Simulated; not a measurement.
ZrOs3: what symmetry allows forces and stress to be

```xyz
4
Lattice="3.9754 -0.0869 -0.1599 -0.0869 3.8751 0.0869 -0.1599 0.0869 3.9754" Properties=species:S:1:pos:R:3 pbc="T T T"
Zr    0.0365   -0.0015   -0.0365
Os    1.9365    1.8893   -0.0190
Os    1.8966    0.0110    1.9190
Os   -0.1409    1.9762    2.0390
```

Computed with DFT PBEsol, scalar-relativistic, plane waves, PAW.

Settings: cutoff 420 eV, Γ-centred mesh 10×10×10 on the computed 4-atom cell, Gaussian smearing of 0.10 eV; no spin polarisation.

This distorted cell has space group Cm, with 2 operations.

Q: Without a calculation: in which directions can each atom feel a force?

A: A force must be left unchanged by every operation that keeps its atom in place, so it lies in the space that those operations leave fixed. Atoms that the group maps onto each other feel forces of one size.
```
atom site symmetry operations at the site equivalent to atom allowed force (Cartesian)
 Zr1              m                       2                   1  in the plane normal to (0.71, 0.00, 0.71)
 Os2              1                       1                   2                              any direction
 Os3              m                       2                   3  in the plane normal to (0.71, 0.00, 0.71)
 Os4              1                       1                   2                              any direction
```

That leaves 7 independent force components of 12, tied by 2 conditions that the forces sum to zero, so 5 remain. A relaxation in this cell that keeps the symmetry moves the atoms in these directions alone.

Q: And the stress tensor?

A: It must be invariant under the point group, which leaves 4 independent components: xx = zz. Further linear relations between components hold in this frame.

Q: Do the computed values obey this?

A: Yes. Forces (eV/Å):
```
Zr1 -0.498 -0.249  0.498
Os2  0.348  0.191 -0.022
Os3  0.128 -0.133 -0.128
Os4  0.022  0.191 -0.348
```

Stress (GPa, compression positive, xx yy zz yz xz xy): 3.11 6.94 3.11 -7.42 12.39 7.42. The program imposes the same operations on density, forces and stress, so this confirms the analysis and is no independent test of the calculation.

Spin–orbit coupling is left out, which can shift energies with elements as heavy as these.

The PBEsol single point behind this (4 atoms in its input) needed 82 s of wall time on one thread (processor not recorded). Command: `dft run input.yaml --threads 1 --pin off --max-ram 1331MiB --backend cpu --events-out ev --progress --plain --runs-dir out`. The program was a development build.
